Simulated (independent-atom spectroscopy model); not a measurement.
# CaZnSiH₂O₅: core-loss edges

Material: CaZnSiH₂O₅, density 3.231 g/cm³ (from a DFT-relaxed cell). Simulated for a thin specimen: atoms × partial cross section (first Born approximation, Dirac-Hartree-Slater continuum), single scattering, no white lines or giant resonances. Listed are K, p, d and f edges from 35 to 3200 eV; where a pair is split by more than 0.35 of the window only the lower edge is given, and overlap of windows is ignored.

Conditions: 300 keV beam, collection semi-angle 10 mrad, window 200 eV.

| edge (eV) | assignment | relative intensity | cross section (b) |
| --- | --- | --- | --- |
| 89 | Zn M2,3 | 26.2 | 24100 |
| 99 | Si L2,3 | 100.0 | 91800 |
| 346 | Ca L2,3 | 16.7 | 15400 |
| 532 | O K | 11.0 | 2010 |
| 1022 | Zn L2,3 | 1.8 | 1690 |
| 1839 | Si K | 0.13 | 115 |

No peak is listed for H: its lines are not excited, lie outside the range or fall under the cut.
